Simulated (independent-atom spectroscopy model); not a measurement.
# X-ray reflectivity of Zr / B₄C / Si

Calculated: specular X-ray reflectivity by Parratt recursion with Névot-Croce roughness and Henke factors; no beam divergence or background; θ is the grazing angle of incidence, not 2θ. Photon energy 10000 eV; layers from the top.

| layer | density (g/cm³) | thickness (nm) | roughness of its top (nm) |
| --- | --- | --- | --- |
| Zr | 5.68 | 32.5 | 0.16 |
| B₄C | 2.31 | 8.18 | 0.67 |
| Si | 2.33 | substrate | 0.54 |

```
θ (°)  log₁₀ R
 0.07    -0.01
 0.09    -0.01
 0.11    -0.02
 0.13    -0.02
 0.15    -0.02
 0.17    -0.03
 0.19    -0.04
 0.21    -0.05
 0.23    -0.07
 0.25    -0.12
 0.27    -0.46
 0.29    -0.87
 0.31    -0.80
 0.33    -1.50
 0.35    -1.56
 0.37    -1.26
 0.39    -1.48
 0.41    -2.15
 0.43    -2.09
 0.45    -1.76
 0.47    -1.82
 0.49    -2.22
 0.51    -2.72
 0.53    -2.34
 0.55    -2.14
 0.57    -2.25
 0.59    -2.68
 0.61    -3.06
 0.63    -2.62
 0.65    -2.45
 0.67    -2.58
 0.69    -3.02
 0.71    -3.32
 0.73    -2.91
 0.75    -2.75
 0.77    -2.86
 0.79    -3.23
 0.81    -3.51
 0.83    -3.21
 0.85    -3.04
```

The reflectivity stays below one half from 0.27° on. Away from its ends the grid shows 7 minima deeper than 0.02 in log₁₀ R, and log₁₀ R is -3.0 at 0.85°.
